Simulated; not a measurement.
Nb3Sn (A15 (Cr3Si type)), relaxed with PBEsol (plane waves, PAW): a = 5.258 Å, b = 5.258 Å, c = 5.258 Å, α = 90.00°, β = 90.00°, γ = 90.00°.

ΔH_f (eV/atom): -0.21
B₀ by P(V) fit (GPa): 176
K_Hill (GPa): 177
G_Hill (GPa): 45.7
highest Γ mode, no LO–TO term (cm⁻¹): 209
Θ_D (K): 287

Question: The same phase is relaxed and computed with r²SCAN in the same code. What are the cell and these values now?

Answer: a = 5.3046 Å, b = 5.3046 Å, c = 5.3046 Å, α = 90.00°, β = 90.00°, γ = 90.00°.

ΔH_f (eV/atom): -0.23
B₀ by P(V) fit (GPa): 170
K_Hill (GPa): 170
G_Hill (GPa): 39.7
highest Γ mode, no LO–TO term (cm⁻¹): 205
Θ_D (K): 269

All cells were relaxed under the symmetry of their starts (and spin orders); stability against distortions was not tested throughout. Named crystals with no word on spin ran without spin polarisation. Spin–orbit coupling is left out wherever it is not named.

Potentials: the earlier of the program's two PAW sets. The files were generated under PBE; for other functionals the program regenerates the frozen cores, and for LDA and PBEsol the local potential too.

The program is a plane-wave DFT code.

Formation energies count from the lowest solids of the elements computed at the same level, not from gases.
